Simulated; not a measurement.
hypothetical ZrSe2 (fluorite)

```yaml
crystal:
  lattice:
    - [0.00000, 3.25382, 3.25382]
    - [3.25382, 0.00000, 3.25382]
    - [3.25382, 3.25382, 0.00000]
  atoms:
    - { symbol: Zr, position: [0.00000, 0.00000, 0.00000] }
    - { symbol: Se, position: [0.25000, 0.25000, 0.25000] }
    - { symbol: Se, position: [0.75000, 0.75000, 0.75000] }
```

The slice is a {100} plane (indices of the conventional cell) through the point (0.750, 0.750, 0.750) (fractional), spanned by u = [100] and v = [0 1 -1] in vectors of this cell: u (4.60 Å) and v (4.60 Å, at 90° to u). It covers one period; positions are fractions (u, v).

These are PBEsol (plane waves to 420 eV, PAW, scalar-relativistic) values and carry that method's errors. k mesh 12×12×12. Near the nuclei the fields are pseudised (PAW); where an atom keeps semicore shells as valence, they peak there. The PAW data are the program's earlier set. ZrSe2 is run without spin polarisation. ZrSe2 was placed on the fluorite prototype; in this space group it isn't among the measured cells at hand, so it is a hypothetical phase, unless it forms under other conditions; the measured ambient cells at hand have space group No. 164. ZrSe2 was relaxed with its symmetry unable to fall.

Problem. Predict the map of the electron localisation function (ELF) on the slice.

Solution. 
```
v \ u  0.00  0.12  0.25  0.38  0.50  0.62  0.75  0.88
-----  ----  ----  ----  ----  ----  ----  ----  ----
0.88   0.63  0.76  0.54  0.14  0.18  0.14  0.54  0.76
0.75   0.74  0.54  0.17  0.54  0.74  0.54  0.17  0.54
0.62   0.18  0.14  0.54  0.76  0.63  0.76  0.54  0.14
0.50   0.03  0.18  0.74  0.63     x  0.63  0.74  0.18
0.38   0.18  0.14  0.54  0.76  0.63  0.76  0.54  0.14
0.25   0.74  0.54  0.17  0.54  0.74  0.54  0.17  0.54
0.12   0.63  0.76  0.54  0.14  0.18  0.14  0.54  0.76
0.00      x  0.63  0.74  0.18  0.03  0.18  0.74  0.63
```

Values: electron localisation function (ELF). Points within 0.5 Å of a nucleus are blanked (x), as the pseudised field means little there.
